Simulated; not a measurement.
Task: Monolayer AgPt$_{2}$ (P6/mmm in the vacuum cell, 3 atoms; Ag with 6 neighbours, Pt with 6 neighbours) is relaxed with PBE (plane waves, PAW). What in-plane lattice and thickness result?

Result: a = 4.587 Å; 0.00 Å between the outermost nuclei.

Electronic character: metallic. Work function: 6.25 eV. Gap with spin–orbit coupling: none.

The layer was typed in or built on a layer type; whether it exists free-standing was not checked. It is flat by the symmetry kept. The PBE relaxation kept the symmetry of its start; its stability against distortions is not shown here. No spin polarisation was allowed. Scalar-relativistic: spin–orbit coupling is off unless named, which matters more the heavier the elements.

Potentials: the later of the program's two PAW sets.
